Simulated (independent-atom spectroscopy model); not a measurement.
Calculated for a thin film: kinematic factor at the mean atomic weight, Rutherford cross section in the laboratory frame with L'Ecuyer screening, area = atoms × cross section. Energy loss, isotope splitting and nuclear resonances are left out, resolution is ideal, and atoms about as light as the ion give no peak. Conditions: 2 MeV ⁴He ions, scattering angle 170°.

Task: Which composition gives this spectrum?

```tsv
energy (keV)	relative intensity
147	0.45
725	6.3
1834	100.0
```

In this model the signal per atom, relative to the largest, is 0.000752 for the peak at 147, 0.0105 for the peak at 725, 1.00 for the peak at 1834.

A. Li₆WO₆
B. Li₄WO₅
C. Li₈WO₆
D. Li₇W₅O₁₆

Result: A. Assignments: 147 Li, 725 O, 1834 W. Intensity over signal per atom gives Li 0.45/0.000752 ≈ 600, O 6.3/0.0105 ≈ 600, W 100.0/1.00 ≈ 100, in the ratio 6 : 6 : 1.
